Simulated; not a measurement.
According to the unnamed program at the PBE level (PAW), TePb in the zinc blende structure (F-43m) relaxes to a = 7.336 Å. Pb has 4 nearest neighbours from 3.18 Å (tetrahedral); Te has 4 nearest neighbours from 3.18 Å (tetrahedral). Against the elements it lies at -0.22 eV/atom, with no fitted shifts.

The Kohn–Sham gap is 0.64 eV (indirect). The valence maximum lies at W and the conduction minimum at X (3 equivalent valleys). Gap from PBE with spin–orbit coupling: about 0.29 eV on the mesh and path. The electron mass is 0.37, 0.37, 2.4 mₑ (principal values). The hole mass is 0.47 mₑ (isotropic).

An equation-of-state fit gives a bulk modulus of 244 kbar.

The start of the workflow was typed in or built on a structure type; neither database checked (COD, Materials Project) lists it. It is not the phase usual at ambient conditions (space group No. 225). The cell was relaxed with PBE under the symmetry of its start; its stability against distortions is not shown here. The references are the lowest solids computed at this level, not always the standard phases. Scalar-relativistic: spin–orbit coupling is off unless named, which matters more the heavier the elements.

Potentials: the earlier of the program's two PAW sets.
